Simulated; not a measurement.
A starting guess for Cl:

```yaml
crystal:
  lattice:
    - [3.12701, 0.00000, 0.00000]
    - [-1.56351, 2.70807, 0.00000]
    - [0.00000, 0.00000, 10.06119]
  atoms:
    - { symbol: Cl, position: [0.00000, 0.00000, 0.00000] }
    - { symbol: Cl, position: [0.00000, 0.00000, 0.50000] }
    - { symbol: Cl, position: [0.33333, 0.66667, 0.25000] }
    - { symbol: Cl, position: [0.66667, 0.33333, 0.75000] }
```

What pressure does PBE (plane waves, PAW) find here?

0.2 GPa.

Cell and atoms are relaxed under the start's symmetry. What changes?

The volume grows by 9.1 % and the energy changes by -220 meV/atom; space group P6_3/mmc. Structure at the end of this first relaxation, on a coarse k-mesh:
```yaml
crystal:
  lattice:
    - [3.77857, 0.00000, 0.00000]
    - [-1.88929, 3.27234, 0.00000]
    - [0.00000, 0.00000, 7.51894]
  atoms:
    - { symbol: Cl, position: [0.00000, 0.00000, 0.00000] }
    - { symbol: Cl, position: [0.00000, 0.00000, 0.50000] }
    - { symbol: Cl, position: [0.33333, 0.66667, 0.25000] }
    - { symbol: Cl, position: [0.66667, 0.33333, 0.75000] }
```

A made-up cell: these elements were put on the sites of a structure type; neither database checked (COD, Materials Project) lists it. It is not the usual solid phase (space group No. 64). The PBE relaxation kept the symmetry of its start; whether a distortion lowers the energy is not shown. The substance is a gas or liquid at ambient conditions. The cell holds single Cl atoms on the sites of a double hexagonal close-packed structure, not the Cl₂ molecules of real solid chlorine.

Potentials: the later of the program's two PAW sets.
